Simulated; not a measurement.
Which compounds prefer CoSn type, P6/mmm, which WC type, P-6m2?

Candidates compared on computed values. The same compounds were relaxed in two structure types, A (CoSn type, P6/mmm) and B (WC type, P-6m2). The sign of the energy difference maps which chemistry favours which net.

The yardstick is NbSi. Energies compare within a row alone.

### Data

Levels of theory: energies: PBE, total energy at 0 K with the change to a 700 eV cutoff added (comparable within one formula alone); volumes: PBE, relaxed cell; gaps, gap of B: PBE; electronegativity spread: pymatgen's element table; height above the lowest phase: PBE, against the lowest phase of the formula computed here.

Model: ΔE = E(B) − E(A); volume change = V(B)/V(A) − 1; shift = ΔE − ΔE_ref.

```
crystal          E of A (eV/atom)  E of B (eV/atom)  V of A (Å³/atom)  V of B (Å³/atom)  gap of A (eV)  gap of B (eV)  electronegativity spread (Pauling)  lower of the two above the lowest phase (meV/atom)  E(B) − E(A) (meV/atom)  volume change (%)  ΔE against the reference (meV/atom)
---------------  ----------------  ----------------  ----------------  ----------------  -------------  -------------  ----------------------------------  --------------------------------------------------  ----------------------  -----------------  -----------------------------------
TaSi                    −5284.067         −5284.308             19.17             16.09           0.00           0.00                                0.40                                                   0                  −241.0              −16.1                                    0
HfSi                    −8178.653         −8178.945             21.95             18.20           0.00           0.00                                0.60                                                 202                  −292.0              −17.1                                  −51
FeSi                    −2558.468         −2558.479             13.04             11.36           0.00           0.00                                0.07                                                   0                   −11.0              −12.9                                  230
ZrGe                    −4239.666         −4239.870             23.61             19.77           0.00           0.00                                0.68                                                 293                  −204.0              −16.3                                   37
VGe                     −3603.912         −3603.851             16.57             14.56           0.00           0.00                                0.38                                                   0                    61.0              −12.1                                  302
NbSi, reference         −2594.139         −2594.380             19.32             16.21           0.00           0.00                                0.30                                                  14                  −241.0              −16.1                                    0
```

Started from generated or typed cells, with no claim that the phase is known: TaSi; HfSi; FeSi; ZrGe; VGe; NbSi. Magnetic states: FeSi antiferromagnetic in A, the lowest of the collinear orders tried, and ferromagnetic in B, whose cell holds a single Fe atom. Run without spin polarisation: VGe. No gap (0.00) means none at this level, which can close a small real gap. Spin–orbit coupling is left out unless named.

### Worked example

Arithmetic for ZrGe:

ΔE = 1000 × (−4239.870 − (−4239.666)) = −204.0 meV/atom; volume change: 100 × (19.77/23.61 − 1) = −16.3 %; ΔE against the reference: (−204.0) − (−241.0) = 37 meV/atom.

### Result

In order of ΔE, most in favour of B first: HfSi (−292.0 ± 6.9), TaSi (−241.0 ± 6.9) ≈ NbSi (−241.0 ± 6.9), ZrGe (−204.0 ± 6.9), FeSi (−11.0 ± 6.9), VGe (61.0 ± 6.9). The ± follows from allowances picked for this note (energies 0.004 eV/atom, energies 0.004 eV/atom, 4 meV/atom on the figure itself), carried to first order and added in quadrature; ≈ joins neighbours closer than their two ± added in quadrature.

A is lower for VGe; B is lower for TaSi, HfSi, FeSi, ZrGe, NbSi.

### Caveats

Phases never computed could lie lower: FeSi's known ground state, the B20 type, is not in this comparison, so its 0 in the height column does not mark a stable phase. Vibrational terms are left out. Caveats that name a compound hold for one or both of its types. Rows are a sample of the formulas computed in both types, kept where one of the types is near the lowest computed phase for half the rows or more. Limits of the draw: compounds alone, the lowest cell of each type. As a rule kept out of such tables: 4f compounds, open-shell compounds run without a Hubbard term, cells found unstable in the tests at hand, cells close to a higher symmetry, and runs set to a pressure or over 12 % in volume from the crystal's fullest run.
